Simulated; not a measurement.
## How far is this ZnCd4S from the hull?

Level of theory: DFT PBE, scalar-relativistic, plane waves, PAW. All cells share a 420 eV cutoff and Γ-centred k meshes spaced at most about 0.3 Å⁻¹ (about 0.25 or finer for metals, 2π included). No spin polarisation.

Formation energies are uncorrected and refer to the elements' standard structures at the same level.

Temperature and zero-point effects are left out. The reference form of S is held partly by dispersion forces, which this level lacks.

The competitors are the elements and 10 reference phases of this chemical system (from databases or known types, among them Cd2S, CdS, CdS2, Zn3Cd, Zn3CdS4, ZnCd3S4, ZnCdS2, ZnS), relaxed at the same level; other known phases may be missing.

The candidate was reached from: GdYH4 type (P4/mmm).

Space group P4/mmm (No. 123). a = 4.451 Å, b = 4.451 Å, c = 7.173 Å, α = 90.00°, β = 90.00°, γ = 90.00°
| atom | site | symmetry | x | y | z |
| --- | --- | --- | --- | --- | --- |
| Zn | 1a | 4/mmm | 0.0000 | 0.0000 | 0.0000 |
| Cd | 4i | 2mm. | 0.5000 | 0.0000 | 0.7681 |
| S | 1d | 4/mmm | 0.5000 | 0.5000 | 0.5000 |

**Question.** Is it stable, and against what?

**Answer.** Not stable. Its formation energy is -0.026 eV/atom. The lowest competing mixture at this composition is this:

```csv
phase,space group,source,share of atoms,ΔE_f (eV/atom)
Cd,-,element,0.6667,-0.0060
ZnS,F-43m (No. 216),COD,0.3333,-0.822
```

The lowest database cell of Cd (-0.0060) lies slightly below the reference, hence the non-zero entry.

The mixture lies at -0.278 eV/atom, and the candidate lies 0.25 eV/atom above it. The candidate matches no cell in the subsets of the Crystallography Open Database and the Materials Project at hand. A phase this far over the hull is unlikely to be made.
